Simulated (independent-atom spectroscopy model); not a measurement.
**Electron backscattering and penetration of Cr₂GaC**

Material: Cr₂GaC, density 7.092 g/cm³ (from a DFT-relaxed cell). Simulated by single-scattering Monte Carlo in a thick homogeneous target (6000 tracks per energy, so values carry statistical noise): Dirac partial-wave elastic cross sections of free atoms and continuous slowing down by the Joy-Luo formula, without straggling or secondary electrons. Tracks are followed down to 3 % of the beam energy or 100 eV, whichever is larger.

Beam tilt 45° from the normal.

```csv
beam (keV),backscatter coefficient,mean exit energy / beam energy,depth holding 99 % of tracks (nm),median deposition depth (nm),radius holding 90 % of exits (nm)
3,0.38,0.71,56,15,34
20,0.38,0.72,1200,350,770
30,0.39,0.74,2400,690,1500
```

Run: 1.7 s of CPU time on 1 thread of Intel(R) Xeon(R) Processor @ 2.60GHz (shared host), peak memory 0.87 GiB.
